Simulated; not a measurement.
**Question.** Monolayer B (P4/mmm in the vacuum cell, 4 atoms; B with 3 neighbours) is relaxed with DFT-r²SCAN+D4 with PAW potentials. What in-plane lattice and thickness result?

**Answer.** a = 4.014 Å; 0.00 Å between the outermost nuclei.

Electronic character: metallic. Work function: 5.69 eV.

The layer was typed in or built on a layer type; whether it exists free-standing was not checked. It is flat by the symmetry kept. The r²SCAN+D4 relaxation kept the symmetry of its start; its stability against distortions is not shown here.

Potentials: the later of the program's two PAW sets.
